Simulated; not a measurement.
Ti₂AlC in space group P6_3/mmc (No. 194; Ti on 4f, Al on 2d, C on 2a), PBEsol in a plane-wave PAW code, all energies at zero smearing, with the estimated change up to a 700 eV cutoff added, with one set of potentials and settings (totals compare only within such a set). Cell of 8 atoms (4 Ti, 2 Al, 2 C): -11444.188 eV.

```
element                reference phase  E (eV/atom)
-------  -----------------------------  -----------
Ti         P6/mmm, 3 atoms in the cell   -2473.9163
Al          Fm-3m, 1 atoms in the cell    -524.5512
C        P6_3/mmc, 4 atoms in the cell    -246.6953
```

Formation energy per atom, worked out: (-11444.188 − 4×(-2473.9163) − 2×(-524.5512) − 2×(-246.6953))/8 = -0.754 eV/atom (-73 kJ per mol of atoms), at 0 K, without zero-point energy or fitted corrections.

The first step of the workflow began from a Materials Project structure, measured or hypothetical; the Crystallography Open Database copy checked does not list it. Whether it is the stable phase at ambient conditions was not checked. The PBEsol relaxation kept the symmetry of its start; whether a distortion lowers the energy is not shown. No spin polarisation was allowed. The references are the lowest solids computed at this level, not always the standard phases.

Potentials: the earlier of the program's two PAW sets. The files were generated under PBE; for other functionals the program regenerates the frozen cores, and for LDA and PBEsol the local potential too.
